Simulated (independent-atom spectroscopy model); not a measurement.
## Microprobe k-ratios of Ba₂MoN₃

Material: Ba₂MoN₃, density 5.644 g/cm³ (from a DFT-relaxed cell). k-ratios are calculated against notional pure-element standards by Monte Carlo with 8000 tracks; absorption is included, secondary fluorescence is not, and H to Be give no line. Absorption of lines under 1 keV comes from tables that are poor there, so their k-ratios are uncertain by tens of per cent; lines near an edge of the matrix are ill-defined too.

Beam 15 keV at normal incidence, take-off angle 40°.

```tsv
line	mass share (%)	k-ratio	k / mass fraction	escaping fraction	mean depth (nm)
Ba Lα	66.6	0.607	0.91	0.92	260
Mo Lα	23.2	0.204	0.88	0.73	300
N Kα	10.2	0.0465	0.46	0.19	350
```

Run: 0.95 s of CPU time on 1 thread of Intel(R) Xeon(R) Processor @ 2.60GHz (shared host), peak memory 0.87 GiB. The time includes the standards where they had not yet been cached.
